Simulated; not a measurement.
# WC-type CmSe

Computed with an electronic-structure code (plane waves, PAW, 420 eV cutoff): PBE, scalar-relativistic, collinear spin, Γ-centred 10×10×10 mesh, 0.05 eV Gaussian smearing; PAW files: the program's generated set soft_2.

```
Cm Se
1.0
     3.93315    0.00000    0.00000
    -1.96657    3.40621    0.00000
     0.00000    0.00000    3.90743
Cm Se
1 1
Direct
  0.00000 0.00000 0.00000
  0.66667 0.33333 0.50000
```

This is a trial structure: such lanthanide and actinide compounds mostly take the rock-salt structure.

Magnetic state: ferromagnetic, site spin moments Cm 6.97 μB.

Problem. Which orbitals carry the states at the Fermi level, and how many states are there?

Solution. Within 0.1 eV of it: Cm 5f 56 %, Cm 6d 39 % (shares among the projected shells). The Fermi level sits on a steep edge: the density of states is 1.1, 1.7 and 2.6 states/eV per cell at −0.1, 0 and +0.1 eV.

Density of states (tetrahedra, averaged over 0.4 eV; states/eV per cell of 2 atoms; energy in eV from the Fermi level):

```json
{"E (eV)": "-6.85", "DOS": "0.0"}
{"E (eV)": "-6.45", "DOS": "0.0"}
{"E (eV)": "-6.05", "DOS": "0.1"}
{"E (eV)": "-5.65", "DOS": "0.8"}
{"E (eV)": "-5.25", "DOS": "1.7"}
{"E (eV)": "-4.85", "DOS": "1.8"}
{"E (eV)": "-4.45", "DOS": "2.1"}
{"E (eV)": "-4.05", "DOS": "4.0"}
{"E (eV)": "-3.65", "DOS": "10.9"}
{"E (eV)": "-3.25", "DOS": "6.5"}
{"E (eV)": "-2.85", "DOS": "3.0"}
{"E (eV)": "-2.45", "DOS": "1.4"}
{"E (eV)": "-2.05", "DOS": "0.2"}
{"E (eV)": "-1.65", "DOS": "0.0"}
{"E (eV)": "-1.25", "DOS": "0.1"}
{"E (eV)": "-0.85", "DOS": "0.4"}
{"E (eV)": "-0.45", "DOS": "1.3"}
{"E (eV)": "-0.05", "DOS": "1.6"}
{"E (eV)": "0.35", "DOS": "11.3"}
{"E (eV)": "0.75", "DOS": "5.4"}
{"E (eV)": "1.15", "DOS": "1.1"}
{"E (eV)": "1.55", "DOS": "1.8"}
{"E (eV)": "1.95", "DOS": "1.4"}
{"E (eV)": "2.35", "DOS": "1.5"}
{"E (eV)": "2.75", "DOS": "1.8"}
{"E (eV)": "3.15", "DOS": "1.9"}
```

Without a U the 5f levels of Cm lie too near the Fermi level, so their share of the states there, and what hangs on it, is overstated. These numbers lack spin–orbit coupling. The run wasn't fully tested for a lower electronic state. Site moments are of spin, integrated over atomic spheres.

Run time: the run behind this (2 atoms in its input, 2 SCF iterations) took 38 s of wall time on 2 threads (processor not recorded). The program was a development build.
